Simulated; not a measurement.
CdSiP$_{2}$:
Space group I-42d (No. 122); a = 5.694 Å, b = 5.694 Å, c = 10.481 Å, α = 90.00°, β = 90.00°, γ = 90.00°

```tsv
atom	site	symmetry	x	y	z
Cd	4a	-4..	0.0000	0.0000	0.0000
Si	4b	-4..	0.0000	0.0000	0.5000
P	8d	.2.	0.2500	0.2038	0.3750
```
(The calculation used a cell of 8 atoms; values per cell refer to that cell.)

Relaxed with r²SCAN.

Question: Tabulate the valence density and the electron localisation function along the shortest Si–P contact (2.26 Å), r²SCAN in a plane-wave PAW code.

Answer: 

```
distance from Si (Å)  density (e/Å³)   ELF
--------------------  --------------  ----
0.23                            0.09  0.33
0.34                            0.16  0.28
0.45                            0.27  0.41
0.56                            0.40  0.64
0.68                            0.51  0.82
0.79                            0.58  0.90
0.90                            0.63  0.92
1.02                            0.66  0.93
1.13                            0.69  0.93
1.24                            0.74  0.92
1.35                            0.81  0.92
1.47                            0.85  0.90
1.58                            0.84  0.84
1.69                            0.73  0.66
1.80                            0.53  0.28
1.92                            0.31  0.03
2.03                            0.13  0.00
```

The density is the valence pseudo-density with augmentation charge, so density and ELF within about 1 Å of a nucleus are not all-electron values.

The r²SCAN relaxation kept the symmetry of its start.

Potentials: the later of the program's two PAW sets.
